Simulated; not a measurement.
Consider the following.

RuSe2:
```xyz
12
Lattice="5.9708 0.0000 0.0000 0.0000 5.9708 0.0000 0.0000 0.0000 5.9708" Properties=species:S:1:pos:R:3 pbc="T T T"
Ru     0.0000     2.9854     2.9854
Ru     2.9854     2.9854     0.0000
Ru     2.9854     0.0000     2.9854
Ru     0.0000     0.0000     0.0000
Se     2.2707     0.7148     5.2561
Se     3.7002     5.2561     0.7148
Se     0.7148     5.2561     2.2707
Se     5.2561     0.7148     3.7002
Se     5.2561     2.2707     0.7148
Se     0.7148     3.7002     5.2561
Se     3.7002     3.7002     3.7002
Se     2.2707     2.2707     2.2707
```

This is the r²SCAN-relaxed structure.

**Question.** All from the unnamed program at the r²SCAN level (PAW), unless another level is named. Predict the electron effective mass.

**Answer.** 0.32 mₑ (isotropic).

**Question.** Predict the hole effective mass.

**Answer.** 0.86, 0.95, 1.9 mₑ (principal values).

**Question.** Predict the HSE06 gap on the r²SCAN cell.

**Answer.** 1.26 eV.

**Question.** Next, the formation energy from the elements (no fitted shifts)?

**Answer.** -0.53 eV/atom.

Space group Pa-3. The workflow started from a Materials Project entry (that database holds measured and hypothetical structures alike); the Crystallography Open Database files this formula in space group No. 205, but the cells were not matched. Its standing as an ambient phase is unchecked. The cell was relaxed with r²SCAN under the symmetry of its start; its stability against distortions is not shown here. The run is not spin-polarised. The references are the lowest solids computed at this level, not always the standard phases. Scalar-relativistic: spin–orbit coupling is off unless named, which matters more the heavier the elements.

Potentials: the later of the program's two PAW sets.
